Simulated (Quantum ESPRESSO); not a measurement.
**LuCl3: field gradients at the nuclei**

```yaml
crystal:
  lattice:
    - [9.46392, 0.00000, 0.00000]
    - [-4.73196, 8.19600, 0.00000]
    - [0.00000, 0.00000, 3.47257]
  atoms:
    - { symbol: Lu, position: [0.66667, 0.33333, 0.25000] }
    - { symbol: Lu, position: [0.33333, 0.66667, 0.75000] }
    - { symbol: Cl, position: [0.78410, 0.21590, 0.75000] }
    - { symbol: Cl, position: [0.21590, 0.78410, 0.25000] }
    - { symbol: Cl, position: [0.56820, 0.78410, 0.25000] }
    - { symbol: Cl, position: [0.43180, 0.21590, 0.75000] }
    - { symbol: Cl, position: [0.78410, 0.56820, 0.75000] }
    - { symbol: Cl, position: [0.21590, 0.43180, 0.25000] }
```
The cell comes from the Materials Project (a computed structure). It is LuCl3 in P6₃/mmc; whether this form has been observed was not checked. Stability against distortions was not tested. Forces on the atoms reach 0.51 eV/Å at this level. The layers lie 3.5 Å apart; this gap hangs on dispersion, and neither it nor the stacking was checked against the measured crystal. The run has no spin polarisation.

Computed: field gradients by PBE PAW (JTH datasets; density from pw.x of a modified build of Quantum ESPRESSO, gradients reconstructed from it by a script), 25 Ha, k-mesh 3×3×7 through Γ.

| site | site symmetry | Vzz (10²¹ V/m²) | η_Q | ∣C_Q∣ (MHz) |
|---|---|---|---|---|
| Lu (atoms 1, 2) | -6m2 | -21.88 | 0.00 | 1850 (¹⁷⁵Lu) |
| Cl (atoms 3, 4, 5, 6, 7, 8) | mm2 | -5.48 | 0.22 | 10.8 (³⁵Cl) |

Quadrupole moments taken as inputs (sizes, barn, from the tables of PySCF and pymatgen): ¹⁷⁵Lu 3.49, ³⁵Cl 0.0817.

Principal values are ordered |Vxx| ≤ |Vyy| ≤ |Vzz|, η = (Vxx − Vyy)/Vzz, and C_Q = eQVzz/h is given by its size. Cores are frozen. Against all-electron runs on small test molecules, this scheme's |Vzz| missed by −3 to −9 % on Cl. Lu had no test against all-electron runs. Spin–orbit coupling is left out, a limit on Lu. Static lattice: thermal averaging is not included.
